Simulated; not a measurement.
The relaxed structure here is a generated cell of AlNi3: the first start was made by placing the elements on the sites of a structure type, and the end was not matched to a known phase here, so it may be hypothetical. Known forms of AlNi3 include space group No. 221.

One starting cell of AlNi₃ (a generated cell, AlNi3 placed in the AFLOW prototype A3B_hP4_191_bc_a (as in Li3N)) was relaxed twice with the program (plane waves, PAW, scalar-relativistic): with PBEsol at 420 eV and with PBE at 420 eV. The PBEsol result:

AlNi₃ has the hexagonal space group P6/mmm (No. 191), Pearson symbol hP4. Lattice parameters: a = b = 4.063 Å, c = 4.372 Å, α = β = 90.00°, γ = 120.00°. Ni1 on 1b is coordinated by 2 Al at 2.186 Å (linear). Ni2 on 2c sees 3 Ni at 2.346 Å and 3 Al at 2.346 Å. Al on 1a is coordinated by 2 Ni at 2.186 Å and 6 Ni at 2.346 Å. (Neighbours: up to the widest gap in distance over summed covalent radii, below 1.35, at either atom.)

```json
[
 {"quantity": "space group", "PBEsol": "P6/mmm", "PBE": "P6/mmm"},
 {"quantity": "volume (Å³/atom)", "PBEsol": "15.63", "PBE": "___"},
 {"quantity": "a (Å)", "PBEsol": "4.063", "PBE": "___"},
 {"quantity": "c (Å)", "PBEsol": "4.372", "PBE": "___"},
 {"quantity": "gap (eV, no spin-orbit coupling)", "PBEsol": "0.00", "PBE": "___"}
]
```

### Question
Fill in the PBE column.

### Answer

- volume (Å³/atom), PBE: 16.37
- a (Å), PBE: 4.123
- c (Å), PBE: 4.449
- gap (eV, no spin-orbit coupling), PBE: 0.00

Both levels end in the same structure; PBE's volume is 4.8 % larger. Neither column is exact.

No spin polarisation in the result. A magnetic state may lie lower.

The run could not lower the symmetry of its start; a shaken copy of this end point relaxes with PBEsol to Pmma (No. 51), 1.16 eV/atom lower.

The program is an electronic-structure code.
